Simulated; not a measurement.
Input, command and steps of a relaxation.

```yaml
crystal:
  lattice:
    - [3.9513438551, 2.2813094383, 6.6496526832]
    - [-3.9513438551, 2.2813094383, 6.6496526832]
    - [0.0, -4.5626188768, 6.6496526832]
  atoms:
    - { symbol: Cs, position: [0.5, 0.5, 0.5] }
    - { symbol: Cs, position: [0.0, 0.0, 0.0] }
    - { symbol: Na, position: [0.1775, 0.3225, 0.75] }
    - { symbol: Na, position: [0.75, 0.1775, 0.3225] }
    - { symbol: Na, position: [0.3225, 0.75, 0.1775] }
    - { symbol: Na, position: [0.8225, 0.6775, 0.25] }
    - { symbol: Na, position: [0.25, 0.8225, 0.6775] }
    - { symbol: Na, position: [0.6775, 0.25, 0.8225] }
basis:
  ecutwfc: 420
kpoints:
  mp_grid: { grid: [3, 3, 3] }
hamiltonian:
  xc: pbe
scf:
  occupations: { method: gaussian, width: 0.1 }
  lower_state_search: "off"
output:
  forces: true
  stress: true
  eigenvalues: true
relax:
  adjacent_minimum: "off"
  f_tol: 0.04
  max_steps: 70
  cell: { stress_tol: 0.4 }
```

```bash
dft run input.yaml --threads 1 --pin off --max-ram 2560MiB --backend cpu --events-out ev --progress --plain --runs-dir out
```

These are results of an electronic-structure code, DFT PBE, scalar-relativistic, plane waves, PAW, not measurements.

Of 18 frames 10 are shown, positions in Å and forces in eV/Å; the SCF threshold varies from step to step. Steps run on the plane waves of an earlier cell, with a Pulay correction in the pressure. The basis is chosen afresh for the last frame, the zero of the energies, and at times for earlier ones too; energy and pressure step there, also at an unchanged geometry. 

```xyz
8
Lattice="3.9513 2.2813 6.6497 -3.9513 2.2813 6.6497 0.0000 -4.5626 6.6497" Properties=species:S:1:pos:R:3:forces:R:3 pbc="T T T" step=1 free_energy_over_end_meV_per_atom=1088.78 pressure_GPa=4.72
Cs    0.0000    0.0000    9.9745    0.0000    0.0000    0.0000
Cs    0.0000    0.0000    0.0000    0.0000    0.0000    0.0000
Na   -0.5729   -2.2813    8.3121   -0.6984    0.0000    0.0000
Na    2.2621    0.6445    8.3121    0.3492   -0.6048    0.0000
Na   -1.6892    1.6368    8.3121    0.3492    0.6048    0.0000
Na    0.5729    2.2813   11.6369    0.6984    0.0000    0.0000
Na   -2.2621   -0.6445   11.6369   -0.3492    0.6048    0.0000
Na    1.6892   -1.6368   11.6369   -0.3492   -0.6048    0.0000
8
Lattice="4.1839 2.4156 7.0897 -4.1839 2.4156 7.0897 0.0000 -4.8312 7.0897" Properties=species:S:1:pos:R:3:forces:R:3 pbc="T T T" step=3 free_energy_over_end_meV_per_atom=698.91 pressure_GPa=2.09
Cs    0.0000    0.0000   10.6345    0.0000    0.0000    0.0000
Cs    0.0000    0.0000    0.0000    0.0000    0.0000    0.0000
Na   -1.0198   -2.4156    8.8621   -0.6750    0.0000    0.0000
Na    2.6019    0.3246    8.8621    0.3375   -0.5846    0.0000
Na   -1.5821    2.0909    8.8621    0.3375    0.5846    0.0000
Na    1.0198    2.4156   12.4070    0.6750    0.0000    0.0000
Na   -2.6019   -0.3246   12.4070   -0.3375    0.5846    0.0000
Na    1.5821   -2.0909   12.4070   -0.3375   -0.5846    0.0000
8
Lattice="4.3464 2.5094 7.2085 -4.3464 2.5094 7.2085 0.0000 -5.0188 7.2085" Properties=species:S:1:pos:R:3:forces:R:3 pbc="T T T" step=5 free_energy_over_end_meV_per_atom=446.85 pressure_GPa=0.75
Cs    0.0000    0.0000   10.8128    0.0000    0.0000    0.0000
Cs    0.0000    0.0000    0.0000    0.0000    0.0000    0.0000
Na   -1.4889   -2.5094    9.0106   -0.5839    0.0000    0.0000
Na    2.9176   -0.0348    9.0106    0.2919   -0.5057    0.0000
Na   -1.4287    2.5441    9.0106    0.2919    0.5057    0.0000
Na    1.4889    2.5094   12.6149    0.5839    0.0000    0.0000
Na   -2.9176    0.0348   12.6149   -0.2919    0.5057    0.0000
Na    1.4287   -2.5441   12.6149   -0.2919   -0.5057    0.0000
8
Lattice="4.4450 2.5663 7.0603 -4.4450 2.5663 7.0603 0.0000 -5.1326 7.0603" Properties=species:S:1:pos:R:3:forces:R:3 pbc="T T T" step=7 free_energy_over_end_meV_per_atom=258.54 pressure_GPa=-0.01
Cs    0.0000    0.0000   10.5905    0.0000    0.0000    0.0000
Cs    0.0000    0.0000    0.0000    0.0000    0.0000    0.0000
Na   -1.9617   -2.5663    8.8254   -0.4503    0.0000    0.0000
Na    3.2033   -0.4157    8.8254    0.2251   -0.3900    0.0000
Na   -1.2416    2.9820    8.8254    0.2251    0.3900    0.0000
Na    1.9617    2.5663   12.3556    0.4503    0.0000    0.0000
Na   -3.2033    0.4157   12.3556   -0.2251    0.3900    0.0000
Na    1.2416   -2.9820   12.3556   -0.2251   -0.3900    0.0000
8
Lattice="4.5102 2.6040 6.6283 -4.5102 2.6040 6.6283 0.0000 -5.2079 6.6283" Properties=species:S:1:pos:R:3:forces:R:3 pbc="T T T" step=9 free_energy_over_end_meV_per_atom=115.75 pressure_GPa=-0.24
Cs    0.0000    0.0000    9.9424    0.0000    0.0000    0.0000
Cs    0.0000    0.0000    0.0000    0.0000    0.0000    0.0000
Na   -2.4346   -2.6040    8.2854   -0.1569    0.0000    0.0000
Na    3.4724   -0.8064    8.2854    0.0785   -0.1359    0.0000
Na   -1.0378    3.4104    8.2854    0.0785    0.1359    0.0000
Na    2.4346    2.6040   11.5995    0.1569    0.0000    0.0000
Na   -3.4724    0.8064   11.5995   -0.0785    0.1359    0.0000
Na    1.0378   -3.4104   11.5995   -0.0785   -0.1359    0.0000
8
Lattice="4.5594 2.6324 6.3038 -4.5594 2.6324 6.3038 0.0000 -5.2647 6.3038" Properties=species:S:1:pos:R:3:forces:R:3 pbc="T T T" step=10 free_energy_over_end_meV_per_atom=80.60 pressure_GPa=-0.21
Cs    0.0000    0.0000    9.4557    0.0000    0.0000    0.0000
Cs    0.0000    0.0000    0.0000    0.0000    0.0000    0.0000
Na   -2.5803   -2.6324    7.8798   -0.0121    0.0000    0.0000
Na    3.5698   -0.9184    7.8798    0.0061   -0.0105    0.0000
Na   -0.9896    3.5508    7.8798    0.0061    0.0105    0.0000
Na    2.5803    2.6324   11.0317    0.0121    0.0000    0.0000
Na   -3.5698    0.9184   11.0317   -0.0061    0.0105    0.0000
Na    0.9896   -3.5508   11.0317   -0.0061   -0.0105    0.0000
8
Lattice="4.6587 2.6897 5.6389 -4.6587 2.6897 5.6389 0.0000 -5.3794 5.6389" Properties=species:S:1:pos:R:3:forces:R:3 pbc="T T T" step=12 free_energy_over_end_meV_per_atom=35.95 pressure_GPa=-0.16
Cs    0.0000    0.0000    8.4583    0.0000    0.0000    0.0000
Cs    0.0000    0.0000    0.0000    0.0000    0.0000    0.0000
Na   -2.6769   -2.6897    7.0486    0.0301    0.0000    0.0000
Na    3.6678   -0.9734    7.0486   -0.0150    0.0260    0.0000
Na   -0.9909    3.6631    7.0486   -0.0150   -0.0260    0.0000
Na    2.6769    2.6897    9.8680   -0.0301    0.0000    0.0000
Na   -3.6678    0.9734    9.8680    0.0150   -0.0260    0.0000
Na    0.9909   -3.6631    9.8680    0.0150    0.0260    0.0000
8
Lattice="4.7260 2.7286 5.0805 -4.7260 2.7286 5.0805 0.0000 -5.4571 5.0805" Properties=species:S:1:pos:R:3:forces:R:3 pbc="T T T" step=14 free_energy_over_end_meV_per_atom=22.70 pressure_GPa=0.04
Cs    0.0000    0.0000    7.6207    0.0000    0.0000    0.0000
Cs    0.0000    0.0000    0.0000    0.0000    0.0000    0.0000
Na   -2.6875   -2.7286    6.3506    0.0167    0.0000    0.0000
Na    3.7068   -0.9632    6.3506   -0.0084    0.0145    0.0000
Na   -1.0193    3.6917    6.3506   -0.0084   -0.0145    0.0000
Na    2.6875    2.7286    8.8908   -0.0167    0.0000    0.0000
Na   -3.7068    0.9632    8.8908    0.0084   -0.0145    0.0000
Na    1.0193   -3.6917    8.8908    0.0084    0.0145    0.0000
8
Lattice="4.8176 2.7814 5.0662 -4.8176 2.7814 5.0662 0.0000 -5.5628 5.0662" Properties=species:S:1:pos:R:3:forces:R:3 pbc="T T T" step=16 free_energy_over_end_meV_per_atom=3.17 pressure_GPa=0.24
Cs    0.0000    0.0000    7.5993    0.0000    0.0000    0.0000
Cs    0.0000    0.0000    0.0000    0.0000    0.0000    0.0000
Na   -2.7231   -2.7814    6.3328   -0.0079    0.0000    0.0000
Na    3.7703   -0.9676    6.3328    0.0039   -0.0068    0.0000
Na   -1.0472    3.7490    6.3328    0.0039    0.0068    0.0000
Na    2.7231    2.7814    8.8659    0.0079    0.0000    0.0000
Na   -3.7703    0.9676    8.8659   -0.0039    0.0068    0.0000
Na    1.0472   -3.7490    8.8659   -0.0039   -0.0068    0.0000
8
Lattice="4.9494 2.8575 4.9990 -4.9494 2.8575 4.9990 0.0000 -5.7150 4.9990" Properties=species:S:1:pos:R:3:forces:R:3 pbc="T T T" step=18 free_energy_over_end_meV_per_atom=0.00 pressure_GPa=0.03
Cs    0.0000    0.0000    7.4985    0.0000    0.0000    0.0000
Cs    0.0000    0.0000    0.0000    0.0000    0.0000    0.0000
Na   -2.8174   -2.8575    6.2487    0.0138    0.0000    0.0000
Na    3.8834   -1.0112    6.2487   -0.0069    0.0119    0.0000
Na   -1.0660    3.8687    6.2487   -0.0069   -0.0119    0.0000
Na    2.8174    2.8575    8.7482   -0.0138    0.0000    0.0000
Na   -3.8834    1.0112    8.7482    0.0069   -0.0119    0.0000
Na    1.0660   -3.8687    8.7482    0.0069    0.0119    0.0000
```

The start puts this composition into another compound's structure type, which needn't suit it. At the end the space group is R-3c (tolerance 0.05 Å).

Time: 2.2 min on 1 thread of Arm Neoverse V1 (shared host), peak memory 0.57 GiB.

The k mesh is coarse.